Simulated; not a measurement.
## Convergence of Co₃W with the k-point mesh

Computed with DFT r2SCAN, scalar-relativistic, plane waves, PAW.

```
CELL_PARAMETERS angstrom
3.54545 -0.00457 0.01321
-0.00457 3.58404 0.00899
0.01321 0.00899 3.59432
ATOMIC_POSITIONS crystal
Co 0.50350 0.54867 0.95201
Co 0.48552 0.01302 0.45786
Co 0.01495 0.50093 0.47656
W 0.02356 0.95717 0.03345
```

- plane-wave cutoff: 500 eV
- occupation rule: Gaussian smearing, 0.1 eV
- check for lower electronic states after the SCF: asked for but not made

The atoms are held and the k-point mesh is swept. Energies are extrapolated to zero smearing and count from the reference run, 8×8×8. The cell was strained and its atoms displaced at random, so that forces don't vanish. The meshes are Γ-centred. Spin–orbit coupling is left out. Pressure is positive in compression.

Times are rough; the reference took 3.6 min on 1 thread of Intel(R) Xeon(R) 6975P-C (Granite Rapids), with other jobs on the host, peak memory 1.1 GiB.

(1) Tried: 1×1×1, 2×2×2, 4×4×4, 6×6×6, 8×8×8. From which k-point mesh on does the energy per atom stay within 100, 10 and 1 meV of the reference?

The check for lower electronic states wasn't made in the runs 1×1×1, 2×2×2, 4×4×4, 6×6×6, 8×8×8. 

Results:

(1) 4×4×4 for 100 meV, 4×4×4 for 10 meV, 6×6×6 for 1 meV. The reference itself isn't shown to be converged. At 4×4×4, where the energy is within 10 meV, force components still miss by up to 0.044 eV/Å, where the largest force is 3.990 eV/Å.

```
 mesh  ΔE (meV/atom) P (GPa) largest change of a force component (eV/Å) cell moment (μB) irreducible points wall time (s)
1×1×1            585    20.51                                       3.747             -3.00                   1             12
2×2×2            169    15.53                                       0.513             -1.76                   8             18
4×4×4           1.64    10.21                                       0.044             -1.02                  36             39
6×6×6           0.27     9.91                                       0.010             -0.97                 112             91
8×8×8           0.00     9.88                                       0.000             -0.95                 260            220
```